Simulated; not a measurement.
Cs2YAgF6 in space group Fm-3m (No. 225; Cs on 8c, Y on 4b, Ag on 4a, F on 24e) under volume change, plane-wave PAW r²SCAN, atoms relaxed at each volume in a fixed cubic cell.

```tsv
V (Å³/atom)	E − E(relaxed) (meV/atom)	P (GPa)	gap on the k-mesh (eV)
17.843	27.5	5.54	3.90
18.431	11.4	3.32	3.90
19.019	2.7	1.49	3.90
19.607	0.0	-0.01	3.91
20.196	2.3	-1.21	3.92
20.784	8.6	-2.20	3.94
21.372	18.3	-2.99	3.95
```

**Question.** What does a third-order Birch–Murnaghan fit give for V₀, B₀ and B′?

**Answer.** V₀ = 19.61 Å³/atom, B₀ = 44.7 GPa, B′ = 5.8.

The workflow started from a Materials Project entry (that database holds measured and hypothetical structures alike); the Crystallography Open Database copy checked does not list it. Whether it is the stable phase at ambient conditions was not checked. The cell was relaxed with r²SCAN under the symmetry of its start; its stability against distortions is not shown here. The run is not spin-polarised. Spin–orbit coupling is left out wherever it is not named.

Potentials: the later of the program's two PAW sets.
